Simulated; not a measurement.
MoS (CsCl type, Pm-3m) under volume change, DFT-r²SCAN with PAW potentials, scaled uniformly.

```tsv
V (Å³/atom)	E − E(relaxed) (meV/atom)	P (GPa)
12.271	…	…
12.675	38.2	16.06
13.080	…	…
13.484	0.0	0.00
13.889	8.0	-6.17
14.293	30.3	-11.35
14.698	64.6	-15.68
```

Q: Some entries are withheld; supply them.

A: 
- 13.080, E − E(relaxed) (meV/atom): 9.0
- 13.080, P (GPa): 7.34
- 12.271, E − E(relaxed) (meV/atom): 91.5
- 12.271, P (GPa): 26.43

Q: What does a third-order Birch–Murnaghan fit give for V₀, B₀ and B′?

A: V₀ = 13.48 Å³/atom, B₀ = 224 GPa, B′ = 4.8.

The cell is a constructed one: a structure type filled with these elements; neither database checked (COD, Materials Project) lists it. Whether it is the stable phase at ambient conditions was not checked. The r²SCAN relaxation kept the symmetry of its start; whether a distortion lowers the energy is not shown. The run is not spin-polarised.

Potentials: the earlier of the program's two PAW sets. The files were generated under PBE; for other functionals the program regenerates the frozen cores, and for LDA and PBEsol the local potential too.
